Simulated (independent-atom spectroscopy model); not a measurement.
**X-ray fluorescence of PrSO**

Material: PrSO, density 5.527 g/cm³ (from a DFT-relaxed cell). Calculated with the Sherman equation for a thick sample under monochromatic light: primary fluorescence only, ideal detector. Only a fixed set of main lines is modelled (Kα, Kβ; from Sc Lℓ, Lη, Lα, Lβ1-4,6,15, Lγ1-3; from Gd Mα and Mβ, which are rough), and Siegbahn partners within 80 eV are merged at their weighted mean. Lines under 1 keV or 0.3 % are left out.

Conditions: 59.54 keV photons, incidence 45°, take-off 45° from the surface.

```
energy (keV)  assignment  relative intensity  depth (μm)
       5.031    Pr Lα1,2                0.64         4.5
       5.489      Pr Lβ1                0.42         5.6
      35.550      Pr Kα2                54.0          94
      36.026      Pr Kα1               100.0          96
      40.653      Pr Kβ3                11.6         110
      40.748      Pr Kβ1                22.5         110
      41.767      Pr Kβ2                 7.7         110
```

The depth is the 1/e sampling depth of each line in this geometry.

No peak is listed for S, O: its lines are not excited, lie outside the range or fall under the cut.
